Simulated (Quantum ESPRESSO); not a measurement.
Field gradients of NaPH$_{3}$NO$_{3}$ from PBE PAW (JTH datasets; density from pw.x of a modified build of Quantum ESPRESSO, gradients reconstructed from it by a script). The input of pw.x:

```
&CONTROL
  calculation = 'scf'
  prefix = 'x'
  pseudo_dir = './pseudo'
  outdir = './out'
  tprnfor = .true.
/
&SYSTEM
  ibrav = 0
  nat = 18
  ntyp = 5
  ecutwfc = 60
  ecutrho = 240
  occupations = 'fixed'
  nbnd = 44
/
&ELECTRONS
  conv_thr = 1e-11
/
ATOMIC_SPECIES
Na 22.990 Na.GGA_PBE-JTH.UPF
H 1.008 H.GGA_PBE-JTH.UPF
P 30.974 P.GGA_PBE-JTH.UPF
N 14.007 N.GGA_PBE-JTH.UPF
O 15.999 O.GGA_PBE-JTH.UPF
CELL_PARAMETERS angstrom
    5.806260146801     0.000000000000     0.000000000000
   -2.903130073401     5.028368788111     0.000000000000
    0.000000000000     0.000000000000     6.141050000000
ATOMIC_POSITIONS crystal
Na     0.000000000000     0.000000000000     0.999310000000
Na     0.000000000000     0.000000000000     0.499310000000
H      0.491770000000     0.646780000000     0.662470000000
H      0.844990000000     0.491770000000     0.162470000000
H      0.353220000000     0.844990000000     0.662470000000
H      0.508230000000     0.353220000000     0.162470000000
H      0.155010000000     0.508230000000     0.662470000000
H      0.646780000000     0.155010000000     0.162470000000
P      0.333333333333     0.666666666667     0.307650000000
P      0.666666666667     0.333333333333     0.807650000000
N      0.333333333333     0.666666666667     0.601770000000
N      0.666666666667     0.333333333333     0.101770000000
O      0.147960000000     0.773140000000     0.249990000000
O      0.374820000000     0.147960000000     0.749990000000
O      0.226860000000     0.374820000000     0.249990000000
O      0.852040000000     0.226860000000     0.749990000000
O      0.625180000000     0.852040000000     0.249990000000
O      0.773140000000     0.625180000000     0.749990000000
K_POINTS automatic
5 5 4 0 0 0
```
The geometry is a computed Materials Project entry, not a measured one. It is NaPH3NO3 in P6₃; whether this form has been observed was not checked. Stability against distortions was not tested. Forces on the atoms reach 0.14 eV/Å at this level.

Vzz is the sum of three terms, each taken along its main axis: the smooth valence density, the ions (nucleus and frozen core) with the augmentation charges of all other spheres, and the all-electron minus smooth density in the atom's own sphere. The split hangs on the datasets.  Cores are frozen. Against all-electron runs on small test molecules, this scheme's |Vzz| missed by −3 to +1 % on H, −2 to +6 % on O. P had no test against all-electron runs.

```json
[
 {"site": "H (atoms 3, 4, 5, 6, 7, 8)", "smooth valence density": "-1.311", "ions and other spheres": "1.551", "own sphere": "[?]", "Vzz (a.u.)": "[?]"},
 {"site": "P (atoms 9, 10)", "smooth valence density": "0.421", "ions and other spheres": "-0.313", "own sphere": "[?]", "Vzz (a.u.)": "[?]"},
 {"site": "O (atoms 13, 14, 15, 16, 17, 18)", "smooth valence density": "-0.300", "ions and other spheres": "0.527", "own sphere": "[?]", "Vzz (a.u.)": "[?]"}
]
```

What belongs in the gaps?


- H (atoms 3, 4, 5, 6, 7, 8), own sphere: -0.004
- H (atoms 3, 4, 5, 6, 7, 8), Vzz (a.u.): 0.236
- P (atoms 9, 10), own sphere: 0.606
- P (atoms 9, 10), Vzz (a.u.): 0.714
- O (atoms 13, 14, 15, 16, 17, 18), own sphere: 0.612
- O (atoms 13, 14, 15, 16, 17, 18), Vzz (a.u.): 0.838
